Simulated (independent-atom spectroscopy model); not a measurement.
Calculated: angle-resolved photoelectron peak ratio of a uniform film on a substrate, with effective attenuation lengths from TPP-2M inelastic mean free paths (nominal band gaps) corrected for elastic scattering by the single-scattering albedo, Dirac-Hartree-Slater cross sections, magic-angle geometry in the dipole approximation. Angles are from the surface normal. Film Sn (7.24 g/cm³) on Al₂O₃ (3.95 g/cm³), photon energy 5414.7 eV, peaks Sn 2p3/2 (film) and Al 1s (substrate).

Attenuation lengths: 2.47 nm for the film peak in the film, 5.76 nm for the substrate peak in the film and 6.94 nm in the substrate.

Question: The model is R = R∞·[1 − exp(−d/(L_f cos θ))]/exp(−d/(L_s cos θ)), with L_f and L_s the lengths of the film and substrate peaks in the film, and R∞ = 2.450 the ratio of the two bulk signals. How thick is the film?

```tsv
emission angle (°)	film/substrate ratio
0	0.903
10	0.917
20	0.960
30	1.04
40	1.17
45	1.27
50	1.40
55	1.56
```

Answer: d = 0.93 nm. At normal emission 1 − exp(−d/L_f) = 0.314 and exp(−d/L_s) = 0.851, which gives R ≈ 0.903.
